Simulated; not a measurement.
An unnamed-code run. Input:

Unnamed-code input:
```yaml
crystal:
  lattice:
    - [-3.302949682, 3.302949682, 2.0329564371]
    - [3.302949682, -3.302949682, 2.0329564371]
    - [3.302949682, 3.302949682, -2.0329564371]
  atoms:
    - { symbol: Sc, position: [0.0, 0.0, 0.0] }
    - { symbol: Ag, position: [0.8004279816, 0.5996565241, 0.4000845057] }
    - { symbol: Ag, position: [0.1995720184, 0.4003434759, 0.5999154943] }
    - { symbol: Ag, position: [0.4003434759, 0.8004279816, 0.2007714574] }
    - { symbol: Ag, position: [0.5996565241, 0.1995720184, 0.7992285426] }
kpoints:
  mp_grid: { grid: [12, 12, 12] }
  band_path:
    path:
      - [[0.0, 0.0, 0.0], [0.0, 0.0, 0.5], [-0.5, 0.5, 0.5], [0.0, 0.0, 0.0], [0.3447092153, 0.3447092153, -0.3447092153]]  # Γ-X-M-Γ-Z
      - [[-0.3447092153, 0.6552907847, 0.3447092153], [-0.5, 0.5, 0.5]]  # Z_0-M
      - [[0.0, 0.0, 0.5], [0.25, 0.25, 0.25], [0.0, 0.5, 0.0], [0.0, 0.0, 0.0]]  # X-P-N-Γ
    npoints: 14
hamiltonian:
  xc: r2scan
  pseudopotentials: { kind: paw }
scf:
  n_extra_bands: 10
  convergence: { dr2_threshold: 0.0000000001 }
  occupations: { method: gaussian, width: 0.1 }
checkpoint: { write: metal.run }
output:
  forces: true
  stress: true
  eigenvalues: true
  cutoff_correction: 700 eV
  dos:
    e_range: [-15.0, 12.0]
    de: 0.05
    nscf_kmesh: { grid: [18, 18, 18] }
    projected: { site_lists: { cell: [Ag, Sc] } }
```

Output (shortened):

```
Pseudopotentials: kind: paw
Pseudopotential: Sc, paw, valence charge 11
Pseudopotential: Ag, paw, valence charge 19
Functional definition: r2SCAN
Crystal: 5 atoms, lattice volume = 88.714 Å³
Basis set: ecut = 500 eV, 2239 PW (Γ), exchange–correlation on 160×160×160 points (64 copies of the dense FFT grid, shifted against one another)
Bands: 54, of which v1, the nominal top of the filled ones, is band 44 counted from 1 (43 counted from 0)
Symmetry: 8 space group operations
Space group: I4/m (ITA 87), of the structure as read, at distance tolerance 4.5e-5 Å
k-points: 242 of 1728
PAW frozen core: Sc, regenerated for the run's functional
PAW frozen core: Ag, regenerated for the run's functional
Initial wavefunctions: pseudopotential atomic-orbital guess
Eigensolver: davidson
Functional: x = r2scan, c = r2scan; τ floored in thin density (d = 2e-4 eV/Å³)
SCF iter   1: F=—  HF=-32557.336165 eV  |F-HF|=—  |Δ(HF+E_count)|=         —  Δρ=1.33e-2  dr2=2.55e-1  dr2_τ=7.90e-3  ethr=1.77e-3  ⟨swp⟩=5.3  Hψ=39873  notcnv=0  defer=85
all-band conjugate gradients solve this SCF's bands
preconditioner: auto → Kerker (q_TF=auto, 2.719 Å⁻¹)
SCF iter   2: F=—  HF=-32557.327766 eV  |F-HF|=—  |Δ(HF+E_count)|=   8.40e-3  Δρ=5.30e-3  dr2=3.62e-2  dr2_τ=2.52e-3  ethr=2.93e-4  ⟨swp⟩=2.0  Hψ=16796  notcnv=0  defer=956
SCF iter   3: F=—  HF=-32557.324062 eV  |F-HF|=—  |Δ(HF+E_count)|=   3.70e-3  Δρ=2.06e-3  dr2=2.98e-3  dr2_τ=2.76e-4  ethr=4.17e-5  ⟨swp⟩=2.0  Hψ=13523  notcnv=0  defer=956
SCF iter   4: F=—  HF=-32557.324665 eV  |F-HF|=—  |Δ(HF+E_count)|=   6.03e-4  Δρ=6.50e-4  dr2=2.92e-4  dr2_τ=3.33e-5  ethr=3.43e-6  ⟨swp⟩=2.0  Hψ=19910  notcnv=0  defer=956
SCF iter   5: F=—  HF=-32557.324745 eV  |F-HF|=—  |Δ(HF+E_count)|=   8.03e-5  Δρ=2.06e-4  dr2=4.71e-5  dr2_τ=2.13e-6  ethr=3.35e-7  ⟨swp⟩=2.4  Hψ=21197  notcnv=0  defer=956
SCF iter   6: F=—  HF=-32557.324756 eV  |F-HF|=—  |Δ(HF+E_count)|=   1.10e-5  Δρ=5.04e-5  dr2=1.61e-6  dr2_τ=1.13e-7  ethr=5.42e-8  ⟨swp⟩=2.0  Hψ=18528  notcnv=0  defer=956
SCF iter   7: F=—  HF=-32557.324760 eV  |F-HF|=—  |Δ(HF+E_count)|=   4.30e-6  Δρ=1.43e-5  dr2=2.10e-7  dr2_τ=4.92e-9  ethr=1.85e-9  ⟨swp⟩=2.0  Hψ=18077  notcnv=0  defer=956
SCF iter   8: F=—  HF=-32557.324761 eV  |F-HF|=—  |Δ(HF+E_count)|=   2.86e-7  Δρ=3.60e-6  dr2=8.32e-9  dr2_τ=5.91e-10  ethr=2.41e-10  ⟨swp⟩=2.0  Hψ=18802  notcnv=0  defer=956
SCF iter  10: F=-32557.324761 eV  HF=-32557.324761 eV  |F-HF|=2.18e-11  |Δ(HF+E_count)|=  5.97e-10  Δρ=2.43e-7  dr2=5.59e-11  dr2_τ=2.19e-12  ethr=1.00e-12  ⟨swp⟩=9.0  Hψ=49934  notcnv=0
SCF 1 converged in 10 iterations: F = -32557.324761 eV  dr2 = 5.59e-11
NSCF: frozen V_eff on 115 k-points
NSCF: frozen V_eff on 780 k-points
WARN: pass on a band path, mesh or list of k-points …
SCF converged after 10 iterations
Free energy (F): -32557.324761 eV
Harris-Foulkes:  -32557.324761 eV  (|F-HF|=2.18e-11)
Internal energy: -32557.315353 eV  (E = F + TS)
E sigma→0 (E₀):  -32557.320057 eV
Entropy (-TS):   -0.009408 eV (-1.882 meV/atom)
Estimated correction to a cutoff of 700 eV: -0.009019 eV
Fermi energy:    16.226346 eV
--- Per-component energies (eV) ---
  E_band       = -1238.174861
  E_kinetic    = 2371.675355
  E_local      = -10133.044169  (includes V_loc(G=0)·N_el)
  E_nonlocal   = 400.192522
  E_hartree    = 4528.759598
  E_xc         = -816.573637
  E_vxc        = -1198.770923  (∫ρ·V_xc dr)
  E_paw        = -16648.010984  (= ΣΔE_a)
  E_vpaw       = -1822.127840  (= ΣTr[D̂ρ^β])
  E_aug_tail   = 0.000240  (compensation charges beyond the density's cutoff)
  E_vtau       = 86.381167  (kinetic-family band-sum trace: ∫τ·v_τ [+ j·A + Jᵃ·Aᵃ] dr)
  E_ewald      = -12258.038544
  E_core_change = -2.275735  (= ΣΔE_core)
  E_smearing   = -0.009408  (= −TS)
  E_closure    = 0.000000  (closes the sum)
  Σ components = -32557.324761   (vs F -32557.324761, Δ=0.00e0)
  [band-id]    e_kinetic+e_local+e_nonlocal+2·e_hartree+e_vxc+e_vpaw+e_augmentation_tail+e_vtau = -1238.174451   (vs E_band -1238.174861, Δ=4.10e-4)
--- Forces (eV/Å), atoms counted from 1 ---
  atom   1  Sc     0.00000000     0.00000000     0.00000000
  atom   2  Ag    -0.00101660     0.00382750     0.00000000
  atom   3  Ag     0.00101660    -0.00382750     0.00000000
  atom   4  Ag     0.00382750     0.00101660     0.00000000
  atom   5  Ag    -0.00382750    -0.00101660     0.00000000
  max |Σ_I F_I| component: 1.39e-17 eV/Å
--- Stress (GPa, compression-positive) ---
        0.002929       0.000000       0.000000
        0.000000       0.002929       0.000000
        0.000000       0.000000      -0.014088
  P = ⅓ Tr σ = -0.0027 GPa (-0.027 kbar)
  The stress holds the Pulay correction. Without it, at fixed plane waves, as pw.x and ABINIT print it: P = -0.1051 GPa
  The stress includes an estimate of the error left by incomplete SCF convergence (largest component -0.0002 GPa).
--- Band table (eV; the first three rows and the last of 242) ---
  k-point 0: bands = ["-78.7930", "-78.7781", "-78.7781", "-78.7781", "-41.4292", "-41.4233", "-41.4186", "-41.4186", "-41.3987", "-41.3978", "-41.3978", "-41.3565", "-41.3505", "-41.3332", "-41.2988", "-41.2988", "-36.0438", "-13.7036", "-13.7036", "-13.6405", "8.3977", "10.1078", "10.1078", "10.2427", "10.2917", "10.4650", "10.5624", "10.5624", "10.6121", "10.8741", "10.8741", "10.9494", "11.0023", "11.3991", "11.3991", "11.8002", "11.9261", "11.9269", "11.9269", "12.5141", "12.5833", "14.8255", "16.4838", "17.7295", "17.8730", "17.8730", "18.1954", "18.1954", "19.7427", "21.0458", "23.8925", "24.5637", "24.5637", "24.6734"]
  k-point 1: bands = ["-78.7928", "-78.7789", "-78.7781", "-78.7775", "-41.4304", "-41.4239", "-41.4189", "-41.4158", "-41.4052", "-41.3979", "-41.3910", "-41.3562", "-41.3503", "-41.3337", "-41.3001", "-41.2987", "-36.0438", "-13.7038", "-13.7035", "-13.6405", "8.4561", "10.0401", "10.1094", "10.1677", "10.2704", "10.4428", "10.5755", "10.6410", "10.6647", "10.7284", "10.8548", "10.9693", "11.2054", "11.3859", "11.4212", "11.7745", "11.8755", "11.9363", "11.9934", "12.4984", "12.5799", "14.7571", "16.3261", "17.6894", "17.8341", "17.9046", "18.0807", "18.2594", "19.9637", "21.2026", "23.6822", "24.1576", "24.4137", "24.5825"]
  k-point 2: bands = ["-78.7923", "-78.7800", "-78.7780", "-78.7772", "-41.4333", "-41.4237", "-41.4186", "-41.4113", "-41.4112", "-41.3979", "-41.3835", "-41.3554", "-41.3494", "-41.3350", "-41.3041", "-41.2986", "-36.0437", "-13.7045", "-13.7034", "-13.6404", "8.6279", "9.9007", "10.0114", "10.1109", "10.2805", "10.3495", "10.5819", "10.6105", "10.7610", "10.8093", "10.8276", "10.9953", "11.3503", "11.4639", "11.4826", "11.7253", "11.8505", "11.9536", "12.0572", "12.4540", "12.5726", "14.4629", "16.1145", "17.6019", "17.7268", "17.9266", "17.9938", "18.3895", "20.1222", "21.8337", "23.3217", "23.7346", "23.7976", "24.5703"]
  k-point 241: bands = ["-78.7835", "-78.7833", "-78.7833", "-78.7772", "-41.4441", "-41.4397", "-41.4121", "-41.4121", "-41.3932", "-41.3630", "-41.3630", "-41.3620", "-41.3551", "-41.3357", "-41.3357", "-41.3071", "-36.0426", "-13.7060", "-13.7060", "-13.6396", "9.5258", "9.6690", "9.9815", "10.0410", "10.0410", "10.0477", "10.4862", "10.5433", "10.5433", "10.6846", "11.2520", "11.2520", "11.5613", "11.9254", "11.9793", "12.1967", "12.1967", "12.2831", "12.5115", "12.5115", "12.8015", "13.7883", "13.7883", "14.0106", "18.1949", "18.1989", "18.2114", "18.2938", "18.2938", "18.9083", "24.1531", "26.5069", "26.5069", "27.7885"]
  band table: 54 of 54 bands, residual norms ≤ 1.0e-3 eV
```

Cost: around 5 core-minutes (rough) on shared cores.

The workflow started from a Materials Project entry (that database holds measured and hypothetical structures alike); the Crystallography Open Database files this formula in space group No. 87, but the cells were not matched. Whether it is the stable phase at ambient conditions was not checked. Symmetry was held in the r²SCAN relaxation; its stability against distortions is not shown here. No spin polarisation was allowed. Axis ratios of metals converge slowly with the k-mesh, so a and c are less sure than the volume. Spin–orbit coupling is left out wherever it is not named.

Potentials: the later of the program's two PAW sets.

The unnamed code is a plane-wave DFT program.
